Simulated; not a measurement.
As, P-4m2 layer, relaxed and computed with two functionals (plane waves, PAW).

```tsv
functional	a (Å)	thickness (Å)	gap (eV)	IP (eV)
PBE	[?]	[?]	[?]	[?]
r²SCAN+D4	5.332	1.52	0.22	5.18
```

Problem. What belongs in the gaps?

Solution. 
- PBE, a (Å): 6.310
- PBE, thickness (Å): 1.73
- PBE, gap (eV): 3.07
- PBE, IP (eV): 5.73

All cells were relaxed under the symmetry of their starts (and spin orders); stability against distortions was not tested throughout. Spin–orbit coupling is left out wherever it is not named. Constructed layers (a layer type filled with these elements): As, P-4m2 layer; As, P-4m2 layer.

Potentials: the later of the program's two PAW sets.

The program is a plane-wave DFT code.
